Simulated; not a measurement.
BP:
```cif
data_B2P2
_chemical_formula_sum 'B2 P2'
_space_group_name_H-M_alt 'P63/mmc'
_space_group_IT_number 194
_space_group_name_Hall '-P 6c 2c'
_cell_length_a 3.19821
_cell_length_b 3.19821
_cell_length_c 7.96683
_cell_angle_alpha 90.000
_cell_angle_beta 90.000
_cell_angle_gamma 120.000
loop_
_atom_site_label
_atom_site_type_symbol
_atom_site_symmetry_multiplicity
_atom_site_Wyckoff_symbol
_atom_site_fract_x
_atom_site_fract_y
_atom_site_fract_z
_atom_site_occupancy
B1 B 2 c 0.33333 0.66667 0.25000 1
P1 P 2 d 0.66667 0.33333 0.25000 1
```

Relaxed at zero pressure with plane-wave PAW r²SCAN+D4.

Task: The volume is raised by 6 % and shape and atoms relax at that volume. What pressure results, and how do the axes share the change?

Result: -0.7 GPa; a 0.2 %, b 0.2 %, c 5.6 %; the energy rises by 3 meV/atom.

Task: The gap sampled on the k-mesh is 0.88 eV before. And after?

Result: 1.08 eV.

Task: Give the new structure.

Result: 
Space group P6₃/mmc (No. 194); a = 3.204 Å, b = 3.204 Å, c = 8.416 Å, α = 90.00°, β = 90.00°, γ = 120.00°

```tsv
atom	site	symmetry	x	y	z
B	2c	-6m2	0.3333	0.6667	0.2500
P	2d	-6m2	0.6667	0.3333	0.2500
```

The phase is kept; no other phase was compared at this pressure.

Space group P6_3/mmc. The start of the workflow was typed in or built on a structure type; neither database checked (COD, Materials Project) lists it. It is not the phase usual at ambient conditions (space group No. 216). The cell was relaxed with r²SCAN+D4 under the symmetry of its start; its stability against distortions is not shown here.

Potentials: the earlier of the program's two PAW sets. The files were generated under PBE; for other functionals the program regenerates the frozen cores, and for LDA and PBEsol the local potential too.
